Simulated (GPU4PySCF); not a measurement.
## Data sheet of C10H10Cl2Mo (SMILES [Cl][Mo+2][Cl].c1cc[cH-]c1.c1cc[cH-]c1)

```json
[
 {"quantity": "dipole moment", "value": "7.35 D", "level": "M06-2X/def2-TZVPD, GPU4PySCF", "conditions": "[1]"},
 {"quantity": "dipole moment", "value": "6.47 D", "level": "PBE/def2-TZVPD, GPU4PySCF", "conditions": "[1]"},
 {"quantity": "highest occupied level", "value": "-6.97 eV", "level": "M06-2X/def2-TZVPD, GPU4PySCF", "conditions": "[1]"},
 {"quantity": "highest occupied level", "value": "-4.35 eV", "level": "PBE/def2-TZVPD, GPU4PySCF", "conditions": "[1]"},
 {"quantity": "mean static polarisability", "value": "167 bohr³", "level": "M06-2X/def2-TZVPD, GPU4PySCF", "conditions": "[1]"},
 {"quantity": "mean static polarisability", "value": "175 bohr³", "level": "PBE/def2-TZVPD, GPU4PySCF", "conditions": "[1]"},
 {"quantity": "orbital gap", "value": "6.25 eV", "level": "M06-2X/def2-TZVPD, GPU4PySCF", "conditions": "[1]"},
 {"quantity": "orbital gap", "value": "1.84 eV", "level": "PBE/def2-TZVPD, GPU4PySCF", "conditions": "[1]"}
]
```

[1] gas phase, geometry B3LYP-D3(BJ)/def2-TZVP.

Read each number with its level of theory.
